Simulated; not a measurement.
**rocksalt-structured PaSi**

Method: PBEsol, scalar-relativistic; collinear spin; PAW, 420 eV, Γ-centred 10×10×10 mesh, 0.05 eV Gaussian smearing; PAW files: the program's generated set soft_2.

```
Pa Si
1.0
     0.00000    2.85912    2.85912
     2.85912    0.00000    2.85912
     2.85912    2.85912    0.00000
Pa Si
1 1
Cartesian
  2.8591 2.8591 2.8591
  0.0000 0.0000 0.0000
```

The start was a prototype's sites filled with these elements, not a measured cell.

Magnetic state: non-magnetic, site spin moments none.

Question: Which orbitals carry the states at the Fermi level, and how many states are there?

Answer: Within 0.1 eV of it: Pa 5f 72 %, Pa 6d 20 % (shares among the projected shells). The density of states at the Fermi level is about 2.7 states/eV per cell, averaged over 0.3 eV.

Density of states (tetrahedra, averaged over 0.3 eV; states/eV per cell of 2 atoms; energy in eV from the Fermi level; projections on Löwdin-orthogonalised atomic orbitals, summed over sites):

```
    E  total  Pa 5f up  Pa 5f down  Pa 6d up  Pa 6d down  Si 3p
-7.60    0.2       0.0         0.0       0.0         0.0    0.0
-7.30    0.5       0.0         0.0       0.1         0.1    0.0
-7.00    1.1       0.0         0.0       0.2         0.2    0.0
-6.70    1.4       0.0         0.0       0.2         0.2    0.0
-6.40    1.5       0.0         0.0       0.2         0.2    0.0
-6.10    1.1       0.0         0.0       0.1         0.1    0.0
-5.80    0.4       0.0         0.0       0.0         0.0    0.0
-5.50    0.2       0.0         0.0       0.0         0.0    0.0
-5.20    0.0       0.0         0.0       0.0         0.0    0.0
-4.90    0.0       0.0         0.0       0.0         0.0    0.0
-4.60    0.0       0.0         0.0       0.0         0.0    0.0
-4.30    0.0       0.0         0.0       0.0         0.0    0.0
-4.00    0.1       0.0         0.0       0.0         0.0    0.0
-3.70    0.3       0.0         0.0       0.1         0.1    0.1
-3.40    0.7       0.0         0.0       0.1         0.1    0.2
-3.10    1.1       0.0         0.0       0.2         0.2    0.4
-2.80    1.1       0.0         0.0       0.2         0.2    0.4
-2.50    1.2       0.1         0.1       0.2         0.2    0.5
-2.20    0.9       0.1         0.1       0.1         0.1    0.3
-1.90    1.0       0.0         0.0       0.2         0.2    0.4
-1.60    3.0       0.1         0.1       0.8         0.8    1.1
-1.30    5.6       0.3         0.3       1.4         1.4    1.9
-1.00    3.3       0.3         0.3       0.6         0.6    1.2
-0.70    1.5       0.3         0.3       0.2         0.2    0.6
-0.40    1.5       0.4         0.4       0.1         0.1    0.4
-0.10    2.5       0.8         0.8       0.3         0.3    0.2
 0.20    2.9       1.2         1.2       0.2         0.2    0.1
 0.50    7.5       3.3         3.3       0.4         0.4    0.0
 0.80    8.4       4.0         4.0       0.2         0.2    0.1
 1.10   16.4       7.7         7.7       0.5         0.5    0.1
 1.40    5.3       2.3         2.3       0.2         0.2    0.1
 1.70    1.8       0.6         0.6       0.2         0.2    0.1
 2.00    0.9       0.2         0.2       0.2         0.2    0.1
 2.30    0.8       0.1         0.1       0.2         0.2    0.1
 2.60    0.8       0.1         0.1       0.2         0.2    0.1
 2.90    1.1       0.1         0.1       0.3         0.3    0.1
 3.20    1.9       0.2         0.2       0.4         0.4    0.4
 3.50    1.8       0.2         0.2       0.5         0.5    0.3
 3.80    1.5       0.1         0.1       0.5         0.5    0.2
 4.10    1.4       0.0         0.0       0.5         0.5    0.1
```

With 17 valence electrons in the calculation's cell and no magnetic order, the bands, two electrons each, can't all be full or empty: band theory demands a metal. (Only strong correlation, outside this picture, could make a Mott insulator of it.)

For elements this heavy, spin–orbit coupling would shift levels and gaps; it isn't included here. The starting moments died out; a magnetic state reached from other starts isn't excluded.

The run behind this (2 atoms in its input, 2 SCF iterations) took 1.9 s (wall time) on 4 threads (processor not recorded). The program was a development build.
